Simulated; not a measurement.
SiS₂ (space group I-42d)

```
CELL_PARAMETERS angstrom
     -2.75119     2.75119     4.30181
      2.75119    -2.75119     4.30181
      2.75119     2.75119    -4.30181
ATOMIC_POSITIONS crystal
  Si 0.75000 0.25000 0.50000
  Si 0.00000 0.00000 0.00000
  S  0.10019 0.12500 0.47519
  S  0.87500 0.35019 0.97519
  S  0.64981 0.62500 0.52481
  S  0.37500 0.89981 0.02481
```

Two-dimensional scan of atom 3 (S, nearest neighbour Si at 2.141 Å; its periodic images, 5.5 Å or more away, move with it): u runs along (1.000, 0.000, 0.000), v along (0.000, 1.000, 0.000) (Cartesian). Cell and other atoms are fixed.

Computed with PBEsol (plane waves to 420 eV, PAW, scalar-relativistic). k mesh 7×7×7 (Γ-centred), Fermi-Dirac smearing 0.05 eV. Energies are smeared free energies. SiS2 was relaxed with its symmetry unable to fall. This is one of several known forms of SiS2; the measured ambient cells at hand have space group No. 72. The zero of ΔE is the undisplaced structure. Axes are in Å.

Task: Give the computed ΔE (meV/cell) at all points of the grid u = -0.320, -0.213, -0.107, 0.000, 0.107, 0.213, 0.320 by v = -0.320, -0.213, -0.107, 0.000, 0.107, 0.213, 0.320.

Result: ΔE (meV/cell), with u across and v down:

```tsv
v \ u	-0.320	-0.213	-0.107	0.000	0.107	0.213	0.320
-0.320	1888	1221	823	692	823	1221	1888
-0.213	1234	717	408	306	408	717	1234
-0.107	788	391	154	75	154	391	788
0.000	544	241	60	0	60	241	544
0.107	486	255	117	71	117	255	486
0.213	591	413	306	271	306	413	591
0.320	831	691	607	579	607	691	831
```

(A displaced cell: forces are minus the slopes of the energy, force constants its curvatures, and phonons follow from these.)
